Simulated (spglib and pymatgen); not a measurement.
Space group P-3m1 (No. 164); a = 3.3211 Å, b = 3.3211 Å, c = 22.8938 Å, α = 90.00°, β = 90.00°, γ = 120.00°

```
atom  site  symmetry       x       y       z
----  ----  --------  ------  ------  ------
Mo      2d       3m.  0.6667  0.3333  0.1480
Se      2d       3m.  0.3333  0.6667  0.2202
Se      2d       3m.  0.3333  0.6667  0.0758
```

### Question
Generate every atomic position in the conventional cell.

### Answer
6 atoms, in fractional coordinates:

```json
[
 {"atom": "Mo", "x": "0.3333", "y": "0.6667", "z": "0.8520"},
 {"atom": "Mo", "x": "0.6667", "y": "0.3333", "z": "0.1480"},
 {"atom": "Se", "x": "0.3333", "y": "0.6667", "z": "0.2202"},
 {"atom": "Se", "x": "0.6667", "y": "0.3333", "z": "0.7798"},
 {"atom": "Se", "x": "0.3333", "y": "0.6667", "z": "0.0758"},
 {"atom": "Se", "x": "0.6667", "y": "0.3333", "z": "0.9242"}
]
```

Coordinates from mp-1023940 of the Materials Project (computed, not measured). By spglib and pymatgen, symprec 0.01 Å.
